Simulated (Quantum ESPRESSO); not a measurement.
Band energies of InAs

```
CELL_PARAMETERS angstrom
      4.29895     0.00000     0.00000
     -2.14947     3.72300     0.00000
      0.00000     0.00000     7.06137
ATOMIC_POSITIONS crystal
  As 0.66667 0.33333 0.87486
  As 0.33333 0.66667 0.37486
  In 0.66667 0.33333 0.50064
  In 0.33333 0.66667 0.00064
```

PBE (stringent potentials; pw.x of Quantum ESPRESSO, ONCV potentials, scalar-relativistic); path ΓMKΓALHA,LM,KH; energies in eV from the Fermi level.

```csv
k (1/Å),point,band 40,band 41,band 42,band 43,band 44,band 45,band 46,band 47
0.00,Γ,-1.03,-1.03,-0.30,-0.10,0.00,0.00,0.68,3.74
0.36,,-2.98,-2.72,-1.62,-0.63,-0.43,1.68,1.97,3.78
0.72,,-4.82,-3.46,-2.24,-1.77,-0.96,1.65,2.06,3.66
0.84,M,-5.02,-3.41,-2.28,-1.92,-1.00,1.62,2.05,3.61
1.09,,-5.07,-3.43,-2.78,-2.05,-1.75,2.92,2.97,3.10
1.33,K,-5.37,-3.75,-2.50,-2.50,-2.27,2.54,4.06,4.06
1.44,,-5.15,-3.65,-2.79,-2.20,-2.18,2.63,3.76,4.11
1.76,,-3.89,-3.30,-2.54,-1.22,-1.12,2.55,3.05,3.72
2.09,,-2.05,-1.75,-1.28,-0.29,-0.21,1.18,1.67,3.44
2.31,Γ,-1.03,-1.03,-0.30,-0.10,0.00,0.00,0.68,3.74
2.42,,-1.09,-0.99,-0.99,-0.05,-0.05,0.60,0.72,3.79
2.75,A,-3.74,-0.57,-0.57,-0.57,-0.57,1.23,1.23,4.39
3.07,,-4.08,-1.75,-1.75,-1.01,-1.01,2.24,2.24,3.79
3.38,,-5.31,-1.92,-1.92,-1.60,-1.60,1.60,1.60,3.39
3.59,L,-5.71,-1.83,-1.83,-1.73,-1.73,1.39,1.39,3.14
3.69,,-5.70,-2.05,-2.05,-1.65,-1.65,1.54,1.54,3.25
3.98,,-5.69,-3.05,-3.05,-1.47,-1.47,2.10,2.10,4.58
4.08,H,-5.70,-3.14,-3.14,-1.45,-1.45,2.11,2.11,4.58
4.28,,-5.56,-2.85,-2.85,-1.55,-1.55,2.19,2.19,4.53
4.57,,-4.67,-1.90,-1.90,-1.74,-1.74,2.63,2.63,3.73
4.86,,-3.84,-1.26,-1.26,-0.78,-0.78,1.98,1.98,3.84
5.06,A,-3.74,-0.57,-0.57,-0.57,-0.57,1.23,1.23,4.39
5.06,L,-5.71,-1.83,-1.83,-1.73,-1.73,1.39,1.39,3.14
5.39,,-5.10,-3.26,-2.25,-1.81,-1.07,1.65,1.79,3.76
5.50,M,-5.02,-3.41,-2.28,-1.92,-1.00,1.62,2.05,3.61
5.50,K,-5.37,-3.75,-2.50,-2.50,-2.27,2.54,4.06,4.06
5.59,,-5.40,-3.72,-2.41,-2.41,-2.32,2.64,3.85,3.85
5.95,H,-5.70,-3.14,-3.14,-1.45,-1.45,2.11,2.11,4.58
```

At this level the gap is closed or nearly so: along the path the highest valence and lowest conduction bands touch, or overlap by less than 0.6 eV, a zero-gap or semimetallic result; the valence top lies at Γ, the conduction bottom at Γ. Semilocal functionals close the gaps of some narrow-gap semiconductors, so this alone doesn't show that the compound has none.

Spin-orbit splittings are left out.

Geometry relaxed with PBEsol.

This is not the ordinary phase of the substance; no match was found in the copy of COD used, and its stability was not checked.
